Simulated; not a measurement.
ZnGaNO in space group Pna2_1 (No. 33; Zn on 4a, Ga on 4a, O on 4a, N on 4a) at seven volumes, plane-wave PAW r²SCAN, shape and atoms relaxed at each. One row is withheld.

```json
[
 {"V (Å³/atom)": "10.628", "P (GPa)": "18.95", "gap on the k-mesh (eV)": "2.07"},
 {"V (Å³/atom)": "10.978", "P (GPa)": "?", "gap on the k-mesh (eV)": "?"},
 {"V (Å³/atom)": "11.328", "P (GPa)": "5.32", "gap on the k-mesh (eV)": "1.82"},
 {"V (Å³/atom)": "11.679", "P (GPa)": "-0.01", "gap on the k-mesh (eV)": "1.70"},
 {"V (Å³/atom)": "12.029", "P (GPa)": "-4.54", "gap on the k-mesh (eV)": "1.58"},
 {"V (Å³/atom)": "12.379", "P (GPa)": "-8.37", "gap on the k-mesh (eV)": "1.47"},
 {"V (Å³/atom)": "12.730", "P (GPa)": "-11.60", "gap on the k-mesh (eV)": "1.36"}
]
```

**Question.** Fit the shown pressures and predict the withheld one.

**Answer.** P = (3/2)B₀(x^(7/2) − x^(5/2))[1 + (3/4)(B′ − 4)(x − 1)] with x = (V₀/V)^(2/3). Least squares on the six rows gives V₀ = 11.678 Å³/atom, B₀ = 163 GPa, B′ = 4.45. At V = 10.978, x = 1.0421 and P = 11.56 GPa. The run itself gave 11.58 GPa.

**Question.** Do the same for the gap.

**Answer.** A parabola in y = ln(V/V₀) gives E_g = 1.70 + (-3.9)y + (0)y² eV; at y = -0.0618 that is 1.94 eV. The run gave 1.94 eV.

The start of the workflow was typed in or built on a structure type; neither database checked (COD, Materials Project) lists it. Its standing as an ambient phase is unchecked. Symmetry was held in the r²SCAN relaxation; its stability against distortions is not shown here. Scalar-relativistic: spin–orbit coupling is off unless named, which matters more the heavier the elements.

Potentials: the earlier of the program's two PAW sets. The files were generated under PBE; for other functionals the program regenerates the frozen cores, and for LDA and PBEsol the local potential too.
